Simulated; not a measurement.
An ordered 4-atom cell of AlInSb₂ on the zincblende lattice (P-4m2), relaxed with r2SCAN. It is tetragonal, P-4m2 (No. 115); conventional cell a = 4.498 Å, c = 6.359 Å, 32.16 Å³ an atom. Around Al lie 4 Sb at 2.69 Å; around Sb lie 2 Al at 2.69 Å and 2 In at 2.82 Å; around In lie 4 Sb at 2.82 Å.

The axes x, y and z are those of this cell:
```xyz
4
Lattice="4.4979 0.0000 0.0000 0.0000 4.4979 0.0000 0.0000 0.0000 6.3585" Properties=species:S:1:pos:R:3 pbc="T T T"
Al    0.0000    0.0000    0.0000
Sb    0.0000    2.2489    1.4817
In    2.2489    2.2489    3.1793
Sb    2.2489    0.0000    4.8768
```

Unstrained: The PBE gap is direct at Γ: 0.462 eV. With r2SCAN the gap is 0.946 eV and direct, at Γ. With HSE06 the gap is 1.189 eV and direct, at Γ. Meshes: PBE 6×6×4, r2SCAN 6×6×4, HSE06 4×4×4. Strains are changes of length per length. After each strain the atoms were relaxed again with r2SCAN within the symmetry that the strain leaves, so tilts or polar shifts that break it weren't tested; points keep the names that they have in the unstrained zone. Note: simulated data, non-magnetic, for a generated structure that need not be the stable one.

(1) Apply uniaxial +1.26 % along x, other directions held. How far does the gap move, against the unstrained cell?

(2) For epitaxial -4.68 % in the xy plane, how far does the free direction move, and what happens to the gap?

Results:

(1) PBE: the gap goes from 0.462 to 0.344 eV (-0.118 eV); with r2SCAN the top three valence levels at Γ, grouped 2+1 from the top over 165 meV, become 1+1+1 over 180 meV. r2SCAN: the gap goes from 0.946 to 0.820 eV (-0.126 eV). The r2SCAN energy rises by 1.4 meV an atom.

(2) The normal strain at zero normal stress is +4.59 %, 0.98 of the in-plane strain with the sign turned. PBE: the gap goes from 0.462 to 0.404 eV (-0.058 eV); it turns from direct (Γ) to indirect (Γ → R); with r2SCAN the top three valence levels at Γ, grouped 2+1 from the top over 165 meV, become 2+1 over 683 meV. r2SCAN: the gap goes from 0.946 to 0.647 eV (-0.299 eV); it turns from direct (Γ) to indirect (Γ → M). HSE06: the gap goes from 1.189 to 0.957 eV (-0.232 eV); it turns from direct (Γ) to indirect (Γ → M).

Spin-orbit coupling is left out, which matters wherever the heavy atoms make up the band edges.

The meshes of the hybrids are coarse, so their gaps aren't converged to the digits shown.

The splittings at Γ are without spin-orbit coupling, which regroups them where it is of like size or larger.

Wall-clock times with 4 atoms in the input: PBE single point (2 runs), 4 to 6.2 s each on 4 threads; PBE band structure, 8.5 s on 2 threads; r2SCAN single point (3 runs), 7.5 to 13 s each on 2 to 4 threads; PBE relaxation, 22 s on 2 threads; r2SCAN relaxation, 46 s on 2 threads; HSE06 single point (2 runs), 91 s to 2.3 min each on 2 to 4 threads. They ran on Intel Xeon 6975P-C (Granite Rapids), where recorded. Launch command of the longest: `dft run input.yaml --threads 2 --pin off --max-ram 2211MiB --backend cpu --events-out ev --progress --plain --runs-dir out`. Each time covers all that its run computed. Some hosts were shared with other jobs. The program was a development build.
